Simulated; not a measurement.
Data:

BAs:
```yaml
crystal:
  lattice:
    - [0.00000, 2.39195, 2.39195]
    - [2.39195, 0.00000, 2.39195]
    - [2.39195, 2.39195, 0.00000]
  atoms:
    - { symbol: As, position: [0.75000, 0.75000, 0.75000] }
    - { symbol: B, position: [0.00000, 0.00000, 0.00000] }
```

This is the r²SCAN-relaxed structure.

Task: All from plane-wave PAW r²SCAN, unless another level is named. Estimate the Bader charges.

Result: As -0.21, B +0.21 e.

Space group F-43m (zinc blende). The cell was relaxed with r²SCAN under the symmetry of its start.

Potentials: the later of the program's two PAW sets.
